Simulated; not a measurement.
The relaxed structure here is a generated cell of CoSi2: the first start was made by placing the elements on the sites of a structure type, and the end was not matched to a known phase here, so it may be hypothetical. Known forms of CoSi2 include space group No. 225.

The end point of a relaxation of CoSi$_{2}$. Space group R3m (No. 160). Level of theory: r2SCAN (plane waves to 500 eV, PAW, scalar-relativistic).

```cif
data_Co2Si4
_chemical_formula_sum 'Si4 Co2'
_space_group_name_H-M_alt 'P 1'
_space_group_IT_number 1
_cell_length_a 7.51992
_cell_length_b 7.51992
_cell_length_c 7.51992
_cell_angle_alpha 28.566
_cell_angle_beta 28.566
_cell_angle_gamma 28.566
loop_
_space_group_symop_operation_xyz
  'x, y, z'
loop_
_atom_site_label
_atom_site_type_symbol
_atom_site_fract_x
_atom_site_fract_y
_atom_site_fract_z
_atom_site_occupancy
Si1 Si 0.99555 0.99555 0.99555 1
Co1 Co 0.48566 0.48566 0.48566 1
Si2 Si 0.38484 0.38484 0.38484 1
Co2 Co 0.89159 0.89159 0.89159 1
Si3 Si 0.15374 0.15374 0.15374 1
Si4 Si 0.58861 0.58861 0.58861 1
```

For CoSi2, the volume per atom is 14.32 Å³, the band gap is zero (metallic) and the density of states at the Fermi level comes out as about 0.37 states/eV/atom (0.05 eV Fermi–Dirac broadening, 15×15×15 k-mesh). The shortest distances comes out as Co–Si 2.14 Å; Si–Si 2.46 Å; Co–Co 2.66 Å and the k-mesh is 15×15×15.

Band energies at high-symmetry points (eV from the Fermi level; labels of this space group; no spin-orbit coupling), from −5 eV up to 4.0 eV:

```
point                                                                                          energies
-----  ------------------------------------------------------------------------------------------------
Γ       -4.91 -3.97 -3.97 -3.07 -3.07 -2.71 -1.96 -1.96 -1.06 -1.06 -0.70 0.35 0.35 2.18 2.43 2.43 3.39
T                  -3.96 -3.96 -3.07 -3.06 -3.06 -1.97 -1.97 -1.23 -1.23 -1.15 0.72 0.72 2.10 2.10 3.19
H2               -4.23 -3.84 -3.44 -2.88 -2.40 -2.15 -1.90 -1.78 -1.42 -1.16 -0.88 -0.61 0.88 1.24 3.38
H0               -4.23 -3.84 -3.44 -2.88 -2.40 -2.15 -1.90 -1.78 -1.42 -1.16 -0.88 -0.61 0.88 1.24 3.38
L          -4.93 -3.58 -3.41 -2.78 -2.64 -2.23 -2.09 -1.70 -1.56 -1.36 -1.06 -0.64 -0.34 0.27 2.63 2.92
S0               -4.41 -3.65 -3.53 -2.83 -2.44 -2.14 -1.87 -1.79 -1.40 -1.19 -0.88 -0.62 0.92 1.33 3.08
S2               -4.41 -3.65 -3.53 -2.83 -2.44 -2.14 -1.87 -1.79 -1.40 -1.19 -0.88 -0.62 0.92 1.33 3.08
F      -4.36 -3.80 -3.31 -2.79 -2.76 -2.41 -2.19 -1.61 -1.55 -1.51 -1.16 -1.12 0.01 0.73 1.89 2.80 2.81
```

No spin polarisation in the result. A magnetic state may lie lower.

The run could not lose the symmetry of its start, so the end can be a saddle point.

It was reached from a disturbed copy of a Fm-3m (No. 225) cell (AFLOW prototype AB2_cF12_225_a_c (C1, as in CaF2)), against which it lies +0.39 eV/atom.
